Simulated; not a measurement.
Ti$_{2}$Pd:
```xyz
3
Lattice="-1.5610 1.5610 4.9859 1.5610 -1.5610 4.9859 1.5610 1.5610 -4.9859" Properties=species:S:1:pos:R:3 pbc="T T T"
Ti     0.0000     0.0000     6.6255
Ti     0.0000     0.0000     3.3464
Pd     0.0000     0.0000     0.0000
```

Relaxed with PBE.

Question: Which orbitals make up the states near the Fermi level in PBE (plane waves, PAW)?

Answer: Within 0.5 eV of the Fermi level: Ti 3d 71 %, Pd 4d 11 %, outside the projected shells 12 %. Projections are on Löwdin-orthogonalised atomic valence shells; empty p or d shells of many metals are not among them.

Question: Tabulate the density of states.

Answer: States/eV per cell of 3 atoms, in 0.25 eV bins, energy from the Fermi level.

```csv
E (eV),total,Ti 3d,Pd 4d,Ti 4s
-7.10,0.00,0.00,0.00,0.00
-6.85,0.05,0.00,0.00,0.04
-6.60,0.14,0.00,0.00,0.12
-6.35,0.21,0.00,0.00,0.17
-6.10,0.27,0.00,0.01,0.22
-5.85,0.36,0.01,0.02,0.29
-5.60,0.44,0.02,0.04,0.33
-5.35,0.51,0.03,0.08,0.35
-5.10,0.67,0.06,0.18,0.37
-4.85,2.26,0.29,1.44,0.42
-4.60,5.76,0.63,4.10,0.85
-4.35,4.91,0.52,3.86,0.43
-4.10,5.05,0.54,4.14,0.29
-3.85,7.55,1.21,5.75,0.41
-3.60,6.12,0.69,5.08,0.21
-3.35,5.50,0.60,4.67,0.16
-3.10,3.04,0.33,2.45,0.20
-2.85,1.91,0.32,1.22,0.31
-2.60,1.29,0.34,0.53,0.36
-2.35,1.18,0.36,0.41,0.34
-2.10,1.17,0.41,0.35,0.34
-1.85,1.46,0.75,0.24,0.37
-1.60,1.64,1.02,0.16,0.34
-1.35,2.38,1.70,0.26,0.23
-1.10,3.47,2.63,0.47,0.16
-0.85,6.98,5.87,0.39,0.25
-0.60,3.39,2.35,0.39,0.26
-0.35,2.55,1.77,0.28,0.15
-0.10,1.96,1.41,0.22,0.08
0.15,2.05,1.45,0.25,0.08
0.40,3.19,2.38,0.33,0.14
0.65,6.68,5.32,0.45,0.20
0.90,6.08,5.35,0.32,0.11
1.15,5.23,4.59,0.32,0.10
1.40,4.42,3.94,0.26,0.05
1.65,4.21,3.82,0.19,0.05
1.90,2.89,2.65,0.14,0.03
2.15,2.27,2.08,0.09,0.04
2.40,3.36,3.16,0.08,0.05
2.65,5.99,5.68,0.10,0.12
```

Space group I4/mmm (MoSi2 or CaC2 type). The first step of the workflow began from a Materials Project structure, measured or hypothetical; the Crystallography Open Database files this formula in space group No. 139, but the cells were not matched. Its standing as an ambient phase is unchecked. Symmetry was held in the PBE relaxation; whether a distortion lowers the energy is not shown. The run is not spin-polarised. Spin–orbit coupling is left out wherever it is not named.

Potentials: the later of the program's two PAW sets.
